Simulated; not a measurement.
## E(q) of CoIr (P-6m2)

Geometry: a structure from the Materials Project; nothing is relaxed.

Functional, mesh and filling: PBE, 20×20×8 k mesh, Fermi–Dirac smearing of 0.05 eV. PAW means the program on its default frozen-core files. Site moments are integrated in spheres about the atoms.

The reference run was typed so:

```yaml
crystal:
  lattice:
    - [2.6746398389, 0.0, 0.0]
    - [-1.3373199195, 2.3163060465, 0.0]
    - [0.0, 0.0, 4.102521]
  atoms:
    - { symbol: Co, position: [0.0, 0.0, 0.0], spin: 1.6, spin_axis: [1.0, 0.0, 0.0] }
    - { symbol: Ir, position: [0.6666666667, 0.3333333333, 0.5], spin: 0.3, spin_axis: [1.0, 0.0, 0.0] }
magnetization:
  noncollinear: true
  spin_spiral: { q: [0.0, 0.0, 0.0] }
kpoints:
  mp_grid: { grid: [20, 20, 8] }
scf:
  occupations: { method: fermi_dirac, width: 0.05 }
  lower_state_search: "off"
hamiltonian:
  xc: pbe
  pseudopotentials: { kind: paw }
output:
  eigenvalues: false
```

Command: `dft run input.yaml --threads 2 --pin off --max-ram 5120MiB --backend cpu --events-out ev --progress --plain --runs-dir out`

The input for «spiral at 0.8 of the way from Γ to M» by PAW differs from it in these lines, output keys apart:

```diff
-  spin_spiral: { q: [0.0, 0.0, 0.0] }
+  spin_spiral: { q: [0.4, 0.0, 0.0] }
```

Flat spirals without spin–orbit coupling: moments start in the xy plane and turn about z by q·R from cell to cell, and their directions inside a cell are free. q runs from Γ to M = (0.500, 0.000, 0.000) in reciprocal cell vectors. Energies count from each method's run at q = 0. Each q is a vector of the k mesh, and the mesh is shifted by q/2 where needed, so that both spin components are sampled on the same points as at q = 0. In the program a GGA is taken by the program's default for non-collinear spins.

Q: Where along the line is the energy lowest?

A: q = 0 is the lowest point of the line, so the state at q = 0 is stable against these spirals.
```tsv
fraction of Γ–M	|q| (1/Å)	ΔF PAW (meV/cell)	largest moment, PAW (μB)
0.000	0.000	0.0	1.60
0.200	0.271	+7.2	1.58
0.400	0.543	+31.3	1.49
0.600	0.814	+66.3	1.31
0.800	1.085	+88.8	1.08
1.000	1.356	+92.9	1.01
```

Q: A further pair of PAW runs: spiral at 1 of the way from Γ to M, locally collinear functional, against the same at q = 0. What is the energy difference?

A: +90.8 meV/cell, with a largest moment of 1.00 μB.

The runs typed with the search for lower states off end where their start leads. Spin–orbit coupling is left out although heavy atoms are present.

Cost: 8 timed runs behind this (inputs of 2 atoms) needed 34 s to 3.3 min of wall time each (median 79 s), on 2 threads of Intel Xeon 6975P-C (Granite Rapids). The hosts were shared, and the program was a development build.
